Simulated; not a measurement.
Unnamed-code input:

Unnamed-code input:
```yaml
crystal:
  lattice:
    - [3.868162488, 0.0, 0.0]
    - [0.0, 3.868162488, 0.0]
    - [0.0, 0.0, 5.0712152406]
  atoms:
    - { symbol: Sn, position: [0.5, 0.0, 0.2285705098] }
    - { symbol: Sn, position: [0.0, 0.5, 0.7714294902] }
    - { symbol: O, position: [0.0, 0.0, 0.0] }
    - { symbol: O, position: [0.5, 0.5, 0.0] }
kpoints:
  mp_grid: { grid: [7, 7, 6] }
  band_path:
    path:
      - [[0.0, 0.0, 0.0], [0.0, 0.5, 0.0], [0.5, 0.5, 0.0], [0.0, 0.0, 0.0], [0.0, 0.0, 0.5], [0.0, 0.5, 0.5], [0.5, 0.5, 0.5], [0.0, 0.0, 0.5]]  # Γ-X-M-Γ-Z-R-A-Z
      - [[0.0, 0.5, 0.0], [0.0, 0.5, 0.5]]  # X-R
      - [[0.5, 0.5, 0.0], [0.5, 0.5, 0.5]]  # M-A
      - [VBM, CBM]
    npoints: 12
basis: { xc_grid: 2 }
hamiltonian:
  xc: pbe
  pseudopotentials: { kind: paw }
scf:
  n_extra_bands: 8
  convergence: { dr2_threshold: 0.0000000001 }
  occupations: { method: fixed }
checkpoint: { write: static.run }
output:
  forces: true
  stress: true
  eigenvalues: true
  cutoff_correction: 700 eV
  dos:
    e_range: [-15.0, 12.0]
    de: 0.05
    nscf_kmesh: { grid: [11, 11, 8] }
    projected: { site_lists: { cell: [O, Sn] } }
```

Output (shortened):

```
Pseudopotentials: kind: paw
Pseudopotential: Sn, paw, valence charge 14
Pseudopotential: O, paw, valence charge 6
Functional definition: PBE
Crystal: 4 atoms, lattice volume = 75.879 Å³
Basis set: ecut = 420 eV, 1513 PW (Γ), exchange–correlation on 54×54×72 points (8 copies of the dense FFT grid, shifted against one another)
Bands: 28, of which v1, the nominal top of the filled ones, is band 20 counted from 1 (19 counted from 0)
Symmetry: 16 space group operations
Space group: P4/nmm (ITA 129), of the structure as read, at distance tolerance 4.2e-5 Å
k-points: 40 of 294
Initial wavefunctions: pseudopotential atomic-orbital guess
Eigensolver: davidson
Functional: x = pbe(κ = 0.804, μ = 0.2195149727645171), c = pbe(β = 0.06672455060314922)
SCF iter   1: F=—  HF=-13183.405245 eV  |F-HF|=—  |Δ(HF+E_count)|=         —  Δρ=1.33e-3  dr2=1.04e-3  ethr=1.77e-3  ⟨swp⟩=5.0  Hψ=4315  notcnv=0  defer=229
all-band conjugate gradients solve this SCF's bands
preconditioner: auto → Resta (q_TF=auto, 2.452 Å⁻¹)
SCF iter   2: F=—  HF=-13183.404803 eV  |F-HF|=—  |Δ(HF+E_count)|=   4.42e-4  Δρ=8.42e-4  dr2=3.61e-4  ethr=2.61e-6  ⟨swp⟩=2.0  Hψ=2335  notcnv=0  defer=237
SCF iter   3: F=—  HF=-13183.405190 eV  |F-HF|=—  |Δ(HF+E_count)|=   3.87e-4  Δρ=3.40e-4  dr2=7.74e-5  ethr=9.01e-7  ⟨swp⟩=2.6  Hψ=1843  notcnv=0  defer=238
SCF iter   4: F=—  HF=-13183.405225 eV  |F-HF|=—  |Δ(HF+E_count)|=   3.51e-5  Δρ=1.09e-4  dr2=8.84e-6  ethr=1.94e-7  ⟨swp⟩=2.1  Hψ=1489  notcnv=0  defer=214
SCF iter   5: F=—  HF=-13183.405226 eV  |F-HF|=—  |Δ(HF+E_count)|=   7.87e-7  Δρ=7.22e-5  dr2=3.20e-6  ethr=2.21e-8  ⟨swp⟩=2.0  Hψ=1826  notcnv=0  defer=94
SCF iter   6: F=—  HF=-13183.405225 eV  |F-HF|=—  |Δ(HF+E_count)|=   8.51e-7  Δρ=2.76e-5  dr2=5.30e-7  ethr=7.99e-9  ⟨swp⟩=2.2  Hψ=1285  notcnv=0  defer=94
SCF iter   7: F=—  HF=-13183.405225 eV  |F-HF|=—  |Δ(HF+E_count)|=   1.05e-7  Δρ=1.10e-5  dr2=8.88e-8  ethr=1.32e-9  ⟨swp⟩=2.0  Hψ=1305  notcnv=0  defer=94
SCF iter   8: F=—  HF=-13183.405225 eV  |F-HF|=—  |Δ(HF+E_count)|=   1.09e-8  Δρ=3.31e-6  dr2=7.26e-9  ethr=2.22e-10  ⟨swp⟩=2.9  Hψ=1773  notcnv=0  defer=94
SCF iter  10: F=-13183.405225 eV  HF=-13183.405225 eV  |F-HF|=1.82e-12  |Δ(HF+E_count)|=  2.15e-10  Δρ=4.16e-8  dr2=1.60e-12  ethr=1.00e-12  ⟨swp⟩=11.0  Hψ=6652  notcnv=0
SCF 1 converged in 10 iterations: F = -13183.405225 eV  dr2 = 1.60e-12
NSCF: frozen V_eff on 40 k-points
NSCF: frozen V_eff on 40 k-points
NSCF: frozen V_eff on 40 k-points
NSCF: frozen V_eff on 15 k-points
NSCF: frozen V_eff on 5 k-points
NSCF: frozen V_eff on 16 k-points
NSCF: frozen V_eff on 7 k-points
NSCF: frozen V_eff on 16 k-points
NSCF: frozen V_eff on 10 k-points
NSCF: frozen V_eff on 17 k-points
NSCF: frozen V_eff on 2 k-points
NSCF: frozen V_eff on 11 k-points
NSCF: frozen V_eff on 124 k-points
NSCF: frozen V_eff on 105 k-points
SCF converged after 10 iterations
Free energy (F): -13183.405225 eV
Harris-Foulkes:  -13183.405225 eV  (|F-HF|=1.82e-12)
Internal energy: -13183.405225 eV  (E = F + TS)
E sigma→0 (E₀):  -13183.405225 eV
Estimated correction to a cutoff of 700 eV: -0.018093 eV
Fermi energy:    8.728768 eV
--- Per-component energies (eV) ---
  E_band       = -223.381384
  E_kinetic    = 721.717347
  E_local      = -2899.957866  (includes V_loc(G=0)·N_el)
  E_nonlocal   = 31.769962
  E_hartree    = 1541.709834
  E_xc         = -912.424778
  E_vxc        = -379.784396  (∫ρ·V_xc dr)
  E_paw        = -8588.033292  (= ΣΔE_a)
  E_vpaw       = -780.550904  (= ΣTr[D̂ρ^β])
  E_aug_tail   = 0.004753  (compensation charges beyond the density's cutoff)
  E_ewald      = -3078.191185
  E_smearing   =  0.000000  (= −TS)
  E_closure    = 0.000000  (closes the sum)
  Σ components = -13183.405225   (vs F -13183.405225, Δ=0.00e0)
  [band-id]    e_kinetic+e_local+e_nonlocal+2·e_hartree+e_vxc+e_vpaw+e_augmentation_tail = -223.381436   (vs E_band -223.381384, Δ=-5.22e-5)
--- Forces (eV/Å), atoms counted from 1 ---
  atom   1  Sn     0.00000000     0.00000000     0.00145368
  atom   2  Sn     0.00000000     0.00000000    -0.00145368
  atom   3  O      0.00000000     0.00000000     0.00000000
  atom   4  O      0.00000000     0.00000000     0.00000000
  max |Σ_I F_I| component: 5.55e-17 eV/Å
--- Stress (GPa, compression-positive) ---
       -0.000853       0.000000       0.000000
        0.000000      -0.000853       0.000000
        0.000000       0.000000       0.010847
  P = ⅓ Tr σ = 0.0030 GPa (0.030 kbar)
  The stress holds the Pulay correction. Without it, at fixed plane waves, as pw.x and ABINIT print it: P = -0.4154 GPa
  The stress includes an estimate of the error left by incomplete SCF convergence (largest component 0.0000 GPa).
--- Band table (eV; the first three rows and the last of 40) ---
  k-point 0: bands = ["-13.0186", "-12.6558", "-12.6449", "-12.6449", "-12.6213", "-12.5993", "-12.5780", "-12.5620", "-12.5453", "-12.5453", "-10.9568", "-8.5810", "1.3713", "2.5240", "2.9197", "2.9197", "5.5811", "5.8548", "5.8548", "8.7288", "10.6651", "12.8121", "13.6422", "13.6422", "14.2535", "14.2535", "15.6745", "16.1838"]
  k-point 1: bands = ["-13.0164", "-12.6580", "-12.6408", "-12.6408", "-12.6195", "-12.5971", "-12.5798", "-12.5641", "-12.5498", "-12.5498", "-10.9514", "-8.5811", "0.8823", "2.9388", "2.9388", "3.2578", "5.5684", "5.8521", "5.8521", "8.4289", "10.5047", "12.9078", "12.9187", "12.9187", "15.1158", "15.1158", "15.5649", "16.3713"]
  k-point 2: bands = ["-13.0119", "-12.6625", "-12.6311", "-12.6311", "-12.6153", "-12.5914", "-12.5840", "-12.5694", "-12.5603", "-12.5603", "-10.9404", "-8.5812", "0.3597", "2.9773", "2.9773", "4.4670", "5.5438", "5.8450", "5.8450", "7.5522", "10.4469", "12.2724", "12.2724", "12.6978", "15.9711", "16.0657", "16.0657", "16.8137"]
  k-point 39: bands = ["-12.9333", "-12.9190", "-12.6317", "-12.6288", "-12.6056", "-12.6049", "-12.5628", "-12.5624", "-12.5424", "-12.5416", "-9.4923", "-9.3703", "0.2496", "0.3853", "3.4258", "3.7236", "6.2562", "6.4306", "6.4693", "6.5228", "11.3674", "11.5129", "12.0198", "12.6888", "14.2029", "14.7282", "18.2339", "18.2850"]
  band table: 28 of 28 bands, residual norms ≤ 1.0e-3 eV
```

Cost: around 27 core-seconds (rough) on shared cores.

Symmetry was held in the PBE relaxation. The volume moved by 16 % from the start of the relaxation. A crystal of weakly bound layers computed without a dispersion correction: the cell and the soft elastic constants depend strongly on that. Scalar-relativistic: spin–orbit coupling is off unless named, which matters more the heavier the elements.

Potentials: the later of the program's two PAW sets.

The unnamed code is a plane-wave DFT program.
